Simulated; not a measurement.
**Zr2BeMo3: a first pass over candidate cells**

Theory: DFT PBE, scalar-relativistic, plane waves, PAW. No spin polarisation. Energies are free energies per atom, good to about 0.1 eV/atom between metallic cells, end volumes are rough, and groups of ends are read at 0.1 Å.

The candidates are structure types from databases with the species swapped and random cells on Wyckoff sites, with guessed sizes.

```tsv
#	made from	sites	V start (Å³/atom)
1	La2Al3Ge cell (P-6m2)	Zr 2i; Be 1a; Mo 1b, 1c, 1d	18.4
2	random sites (P-6m2)	Zr 2g; Be 1b; Mo 2h, 1d	16.7
3	random sites (P-62m)	Zr 2c; Be 1a; Mo 3g	19.3
4	random sites (P4/mmm)	Zr 1b, 1d; Be 1a; Mo 2e, 1c	16.5
5	random sites (P4mm)	Zr 2c; Be 1b; Mo 2c, 1a	15.5
6	random sites (P6/mmm)	Zr 2e; Be 1b; Mo 3g	19.3
7	random sites (Pmmm)	Zr 2p; Be 1d; Mo 1f, 1e, 1b	18.6
8	random sites (P6/mmm)	Zr 2d; Be 1a; Mo 3f	17.0
9	random sites (P6/mmm)	Zr 2c; Be 1b; Mo 2d, 1a	17.8
10	Zr2P3S cell (P4mm)	Zr 1b, 1a; Be 1b; Mo 2c, 1a	13.7
11	random sites (P6/mmm)	Zr 2c; Be 1a; Mo 3g	17.0
12	Zr2CuSb3 cell (P-4m2)	Zr 2g; Be 1a; Mo 1b, 2g	15.6
13	random sites (P4/mmm)	Zr 1d, 1a; Be 1b; Mo 2g, 1c	18.4
14	random sites (P6/mmm)	Zr 2d; Be 1a; Mo 2e, 1b	17.5
15	random sites (I4/mmm)	Zr 4e; Be 2a; Mo 4c, 2b	19.4
16	random sites (Cmmm)	Zr 4l; Be 2c; Mo 4k, 2b	16.2
17	random sites (P-3m1)	Zr 2c; Be 1b; Mo 2d, 1a	17.5
18	K2NaCl3 cell (P-3m1)	Zr 2d; Be 1a; Mo 2d, 1b	14.8
19	Ce2CuSi3 cell (P-6m2)	Zr 2h; Be 1f; Mo 1e, 1b, 1a	15.4
20	random sites (P4/mmm)	Zr 1d, 1a; Be 1b; Mo 2f, 1c	18.6
```

Question: Rank the ends, and say which starts fall together.

Answer: The lowest end has space group P4mm (No. 99) and 17.5 Å³/atom; only candidate 10 reaches it. The lowest start before relaxing, candidate 1, ends 0.26 eV/atom higher, so unrelaxed energies would have misled.

```tsv
#	E start (eV/atom)	E end (eV/atom)	end group	V end (Å³/atom)	finished	same end as
10	1.53	0.00	P4mm	17.5	yes	-
12	0.58	0.12	P-4m2	17.5	yes	-
18	1.07	0.22	P-3m1	16.9	yes	-
3	1.16	0.23	P-62m	17.0	yes	-
19	0.81	0.26	P-6m2	17.8	yes	-
1	0.46	0.26	P-6m2	17.8	yes	19
5	1.50	0.36	P4mm	17.8	yes	-
16	1.69	0.40	P4/mmm	18.3	yes	-
8	2.70	0.52	P6/mmm	20.3	yes	-
9	1.10	0.69	P6/mmm	17.9	yes	-
15	3.02	0.69	I4/mmm	19.4	yes	-
11	1.37	0.70	P6/mmm	19.7	yes	-
17	4.68	0.96	P-3m1	22.0	stopped early	-
13	3.65	1.18	P4/mmm	19.5	yes	-
20	1.40	1.20	P4/mmm	21.8	yes	-
6	2.03	1.21	P6/mmm	26.5	yes	-
2	2.13	1.36	P-6m2	22.2	yes	-
7	4.36	1.69	Pmmm	25.3	yes	-
4	2.97	1.81	P4/mmm	22.4	yes	-
14	5.08	1.98	P6/mmm	31.6	yes	-
```

Energies count from the lowest end; groups are read at 0.1 Å. Cells stopped early, at the step cap or the time limit, are upper bounds. Ends are matched loosely, so a merged end can be a slightly distorted copy, and ends listed apart can be strained forms of one structure.

The runs shown took about 15 CPU minutes on Arm Neoverse V1, a shared host. Some candidate types were left out of the draw beforehand, so a known form may be missing.
